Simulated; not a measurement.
Question: Name crystals whose computed values (r²SCAN (plane waves, PAW)) fall in these windows: electron conductivity mass (mₑ) 0.051 to 0.069; G_Hill (GPa) 44 to 53; B₀ by P(V) fit (GPa) 120 to 160.

Answer: 

```csv
crystal,electron conductivity mass (mₑ),G_Hill (GPa),B₀ by P(V) fit (GPa)
"ZnInNO, P3m1 (In on 1b, Zn on 1c, O on 1b, N on 1c)",0.063,47.0,136
```
Others may fit too.

Typed or built starts, not in the databases checked: ZnInNO, P3m1 (In on 1b, Zn on 1c, O on 1b, N on 1c). The cell was relaxed under the symmetry of its start. Spin–orbit coupling is left out wherever it is not named.

Potentials: the earlier of the program's two PAW sets. The files were generated under PBE; for other functionals the program regenerates the frozen cores, and for LDA and PBEsol the local potential too.
